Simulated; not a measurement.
A run. Input:

Input:
```yaml
crystal:
  lattice:
    - [3.4744279684, 0.0, 0.0]
    - [-1.7372139842, 3.0089428842, 0.0]
    - [0.0, 0.0, 13.2456243507]
  atoms:
    - { symbol: Se, position: [0.3333333333, 0.6666666667, 0.6242842784] }
    - { symbol: Nb, position: [0.0, 0.0, 0.75] }
    - { symbol: Se, position: [0.3333333333, 0.6666666667, 0.8757157216] }
    - { symbol: Li, position: [0.0, 0.0, 0.0] }
    - { symbol: Se, position: [0.6666666667, 0.3333333333, 0.1242842784] }
    - { symbol: Nb, position: [0.0, 0.0, 0.25] }
    - { symbol: Se, position: [0.6666666667, 0.3333333333, 0.3757157216] }
    - { symbol: Li, position: [0.0, 0.0, 0.5] }
kpoints:
  mp_grid: { grid: [7, 7, 2] }
  band_path:
    path:
      - [[0.0, 0.0, 0.0], [0.5, 0.0, 0.0], [0.3333333333, 0.3333333333, 0.0], [0.0, 0.0, 0.0], [0.0, 0.0, 0.5], [0.5, 0.0, 0.5], [0.3333333333, 0.3333333333, 0.5], [0.0, 0.0, 0.5]]  # Γ-M-K-Γ-A-L-H-A
      - [[0.5, 0.0, 0.5], [0.5, 0.0, 0.0]]  # L-M
      - [[0.3333333333, 0.3333333333, 0.5], [0.3333333333, 0.3333333333, 0.0]]  # H-K
      - [VBM, CBM]
    npoints: 8
basis: { xc_grid: 2 }
hamiltonian:
  xc: pbe
  dispersion: d3bj
  pseudopotentials: { kind: paw }
magnetization: { noncollinear: true, spin_orbit: true }
scf:
  n_extra_bands: 16
  convergence: { dr2_threshold: 0.0000000001 }
  occupations: { method: gaussian, width: 0.01 }
checkpoint: { write: soc.run }
output: { eigenvalues: true }
```

Output (shortened):

```
Pseudopotential: Se, paw_fr, valence charge 16
Pseudopotential: Nb, paw_fr, valence charge 13
Pseudopotential: Li, paw_fr, valence charge 3
Functional definition: PBE
non-collinear run that drives no moment, with spin-orbit …
Crystal: 8 atoms, lattice volume = 138.474 Å³
Basis set: ecut = 420 eV, 2715 PW (Γ), exchange–correlation on 48×48×180 points (8 copies of the dense FFT grid, shifted against one another)
Bands: 112, of which v1, the nominal top of the filled ones, is band 96 counted from 1 (95 counted from 0)
Symmetry: 24 space group operations + 24 with time reversal
k-points: 16 of 98
Projection manifold: j_resolved (fully-relativistic pseudo-atomic orbitals)
SCF iter   1: F=—  HF=-31406.101939 eV  |F-HF|=—  |Δ(HF+E_count)|=         —  Δρ=4.14e-2  dr2=4.84e0  dr2_m=0.00e0 (ungated)  ethr=3.10e-3  |M|=0.00e0 ∫|m|=0.00e0 μB  |m|>n=0.0e0 m-floor=0.0e0 τ_xc=0.0e0  β_m=0.30  ⟨swp⟩=5.9  Hψ=4085  notcnv=0  defer=4
preconditioner: auto → Resta (q_TF=auto, 2.567 Å⁻¹)
spin=Noncollinear: Resta preconditioning applied to the charge; magnetization (m_x, m_y, m_z) channels mix plain (no charge-response kernel on spin).
SCF iter   2: F=—  HF=-31405.555580 eV  |F-HF|=—  |Δ(HF+E_count)|=   5.46e-1  Δρ=2.78e-2  dr2=1.46e0  dr2_m=0.00e0 (ungated)  ethr=3.10e-3  |M|=0.00e0 ∫|m|=0.00e0 μB  |m|>n=0.0e0 m-floor=0.0e0 τ_xc=0.0e0  β_m=0.48  ⟨swp⟩=2.0  Hψ=1104  notcnv=0  defer=128
SCF iter   3: F=—  HF=-31405.293102 eV  |F-HF|=—  |Δ(HF+E_count)|=   2.62e-1  Δρ=1.20e-2  dr2=2.10e-1  dr2_m=0.00e0 (ungated)  ethr=1.52e-3  |M|=0.00e0 ∫|m|=0.00e0 μB  |m|>n=0.0e0 m-floor=0.0e0 τ_xc=0.0e0  β_m=0.63  ⟨swp⟩=2.0  Hψ=1073  notcnv=0  defer=128
SCF iter   4: F=—  HF=-31405.251317 eV  |F-HF|=—  |Δ(HF+E_count)|=   4.18e-2  Δρ=2.11e-3  dr2=7.09e-3  dr2_m=0.00e0 (ungated)  ethr=2.19e-4  |M|=0.00e0 ∫|m|=0.00e0 μB  |m|>n=0.0e0 m-floor=0.0e0 τ_xc=0.0e0  β_m=0.74  ⟨swp⟩=2.1  Hψ=1204  notcnv=0  defer=124
SCF iter   5: F=—  HF=-31405.253046 eV  |F-HF|=—  |Δ(HF+E_count)|=   1.73e-3  Δρ=7.74e-4  dr2=1.14e-3  dr2_m=0.00e0 (ungated)  ethr=7.38e-6  |M|=0.00e0 ∫|m|=0.00e0 μB  |m|>n=0.0e0 m-floor=0.0e0 τ_xc=0.0e0  β_m=0.79  ⟨swp⟩=3.0  Hψ=1629  notcnv=0  defer=124
SCF iter   6: F=—  HF=-31405.253402 eV  |F-HF|=—  |Δ(HF+E_count)|=   3.55e-4  Δρ=2.57e-4  dr2=9.44e-5  dr2_m=0.00e0 (ungated)  ethr=1.19e-6  |M|=0.00e0 ∫|m|=0.00e0 μB  |m|>n=0.0e0 m-floor=0.0e0 τ_xc=0.0e0  β_m=0.89  ⟨swp⟩=2.0  Hψ=1629  notcnv=0  defer=124
SCF iter   7: F=—  HF=-31405.253458 eV  |F-HF|=—  |Δ(HF+E_count)|=   5.59e-5  Δρ=3.97e-5  dr2=2.80e-6  dr2_m=0.00e0 (ungated)  ethr=9.83e-8  |M|=0.00e0 ∫|m|=0.00e0 μB  |m|>n=0.0e0 m-floor=0.0e0 τ_xc=0.0e0  β_m=0.95  ⟨swp⟩=2.0  Hψ=1122  notcnv=0  defer=124
SCF iter   8: F=—  HF=-31405.253509 eV  |F-HF|=—  |Δ(HF+E_count)|=   5.09e-5  Δρ=1.12e-5  dr2=2.10e-7  dr2_m=0.00e0 (ungated)  ethr=2.92e-9  |M|=0.00e0 ∫|m|=0.00e0 μB  |m|>n=0.0e0 m-floor=0.0e0 τ_xc=0.0e0  β_m=0.97  ⟨swp⟩=2.0  Hψ=1116  notcnv=0  defer=124
SCF iter  11: F=-31405.253509 eV  HF=-31405.253509 eV  |F-HF|=2.55e-11  |Δ(HF+E_count)|=  1.16e-10  Δρ=1.28e-7  dr2=2.80e-11  dr2_m=0.00e0 (ungated)  ethr=1.00e-12  |M|=0.00e0 ∫|m|=0.00e0 μB  |m|>n=0.0e0 m-floor=0.0e0 τ_xc=0.0e0  ⟨swp⟩=8.0  Hψ=3289  notcnv=0
SCF 1 converged in 11 iterations: F = -31405.253509 eV  dr2 = 2.80e-11
NSCF: frozen V_eff on 28 k-points
NSCF: frozen V_eff on 28 k-points
NSCF: frozen V_eff on 28 k-points
NSCF: frozen V_eff on 24 k-points
NSCF: frozen V_eff on 10 k-points
NSCF: frozen V_eff on 8 k-points
NSCF: frozen V_eff on 16 k-points
NSCF: frozen V_eff on 3 k-points
NSCF: frozen V_eff on 7 k-points
NSCF: frozen V_eff on 7 k-points
NSCF: frozen V_eff on 5 k-points
NSCF: frozen V_eff on 13 k-points
NSCF: frozen V_eff on 84 k-points
SCF converged after 11 iterations
Magnetization: |M| = 0.0000 μB,  M = (+0.0000, +0.0000, +0.0000) μB
Absolute magnetization: 0.0000 μB (∫|m|)
  site 0: m = (+0.0000, +0.0000, +0.0000) μB, |m| = 0.0000 μB  (R = 1.07 Å)
  site 1: m = (+0.0000, +0.0000, +0.0000) μB, |m| = 0.0000 μB  (R = 1.08 Å)
  site 2: m = (+0.0000, +0.0000, +0.0000) μB, |m| = 0.0000 μB  (R = 1.07 Å)
  site 3: m = (+0.0000, +0.0000, +0.0000) μB, |m| = 0.0000 μB  (R = 1.07 Å)
  site 4: m = (+0.0000, +0.0000, +0.0000) μB, |m| = 0.0000 μB  (R = 1.07 Å)
  site 5: m = (+0.0000, +0.0000, +0.0000) μB, |m| = 0.0000 μB  (R = 1.08 Å)
  site 6: m = (+0.0000, +0.0000, +0.0000) μB, |m| = 0.0000 μB  (R = 1.07 Å)
  site 7: m = (+0.0000, +0.0000, +0.0000) μB, |m| = 0.0000 μB  (R = 1.07 Å)
Free energy (F): -31405.253509 eV
Harris-Foulkes:  -31405.253509 eV  (|F-HF|=2.55e-11)
Internal energy: -31405.253509 eV  (E = F + TS)
E sigma→0 (E₀):  -31405.253509 eV
Fermi energy:    12.815585 eV
--- Per-component energies (eV) ---
  E_band       = -1738.075698
  E_kinetic    = 1316.663655
  E_local      = -11359.765579  (includes V_loc(G=0)·N_el)
  E_nonlocal   = -2210.944727
  E_hartree    = 5366.663885
  E_xc         = -795.606677
  E_vxc        = -854.963189  (∫ρ·V_xc dr)
  E_paw        = -13836.207996  (= ΣΔE_a)
  E_vpaw       = 637.608518  (= ΣTr[D̂ρ^β])
  E_aug_tail   = -0.002155  (compensation charges beyond the density's cutoff)
  E_ewald      = -9882.349227
  E_disp       = -3.704688  (pairwise vdW)
  E_smearing   =  0.000000  (= −TS)
  E_closure    =  0.000000  (closes the sum)
  Σ components = -31405.253509   (vs F -31405.253509, Δ=0.00e0)
  [band-id]    e_kinetic+e_local+e_nonlocal+2·e_hartree+e_vxc+e_vpaw+e_augmentation_tail = -1738.075705   (vs E_band -1738.075698, Δ=-7.27e-6)
--- Band table (eV; the first three rows and the last of 16) ---
  k-point 0: bands = ["-43.1252", "-43.1252", "-43.1252", "-43.1252", "-36.2943", "-36.2943", "-36.2943", "-36.2943", "-36.2942", "-36.2942", "-36.2942", "-36.2942", "-36.2825", "-36.2825", "-36.2823", "-36.2823", "-36.2822", "-36.2822", "-36.2820", …
  k-point 1: bands = ["-43.1252", "-43.1252", "-43.1252", "-43.1252", "-36.2943", "-36.2943", "-36.2943", "-36.2943", "-36.2942", "-36.2942", "-36.2942", "-36.2942", "-36.2824", "-36.2824", "-36.2824", "-36.2824", "-36.2821", "-36.2821", "-36.2821", …
  k-point 2: bands = ["-43.1214", "-43.1214", "-43.1214", "-43.1214", "-36.2941", "-36.2941", "-36.2941", "-36.2941", "-36.2941", "-36.2941", "-36.2940", "-36.2940", "-36.2825", "-36.2825", "-36.2824", "-36.2824", "-36.2820", "-36.2820", "-36.2819", …
  k-point 15: bands = ["-43.1033", "-43.1033", "-43.1033", "-43.1033", "-36.2937", "-36.2937", "-36.2934", "-36.2934", "-36.2933", "-36.2933", "-36.2928", "-36.2928", "-36.2826", "-36.2826", "-36.2823", "-36.2823", "-36.2820", "-36.2820", "-36.2812", …
```

Cost: roughly 8 core-minutes on shared cores.

Space group P6_3/mmc. A made-up cell: these elements were put on the sites of a structure type; the Crystallography Open Database copy checked does not list it. Whether it is the stable phase at ambient conditions was not checked. Symmetry was held in the PBE+D3(BJ) relaxation; of distortions, only those at the zone centre were tested. The run is not spin-polarised.

Potentials: the later of the program's two PAW sets.

The program is a plane-wave DFT code.
